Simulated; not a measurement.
SnS:
```yaml
crystal:
  lattice:
    - [11.41142, 0.00000, 0.00000]
    - [0.00000, 3.95882, 0.00000]
    - [0.00000, 0.00000, 4.52686]
  atoms:
    - { symbol: Sn, position: [0.62258, 0.25000, 0.36112] }
    - { symbol: Sn, position: [0.37742, 0.75000, 0.63888] }
    - { symbol: Sn, position: [0.87742, 0.75000, 0.86112] }
    - { symbol: Sn, position: [0.12258, 0.25000, 0.13888] }
    - { symbol: S, position: [0.34801, 0.25000, 0.01784] }
    - { symbol: S, position: [0.65199, 0.75000, 0.98216] }
    - { symbol: S, position: [0.15199, 0.75000, 0.51784] }
    - { symbol: S, position: [0.84801, 0.25000, 0.48216] }
```

r²SCAN+D4 in a plane-wave PAW code gives a gap of 1.20 eV without spin–orbit coupling, maximum on the Γ–Z line, 91 % of the way from Γ, minimum on the Y–Γ line, 32 % of the way from Y.

Question: What happens when spin–orbit coupling is switched on?

Answer: The gap drops by 0.02 eV, to 1.18 eV; maximum on the Γ–Z line, 91 % of the way from Γ, minimum on the Y–Γ line, 32 % of the way from Y.

Question: Give the electron effective mass with spin–orbit coupling.

Answer: 0.21, 0.24, 0.50 mₑ (principal values).

Question: Give the hole effective mass with spin–orbit coupling.

Answer: 0.30, 0.50, 3.9 mₑ (principal values).

Space group Pnma. The r²SCAN+D4 relaxation kept the symmetry of its start; of distortions, only those at the zone centre were tested.

Potentials: the later of the program's two PAW sets.
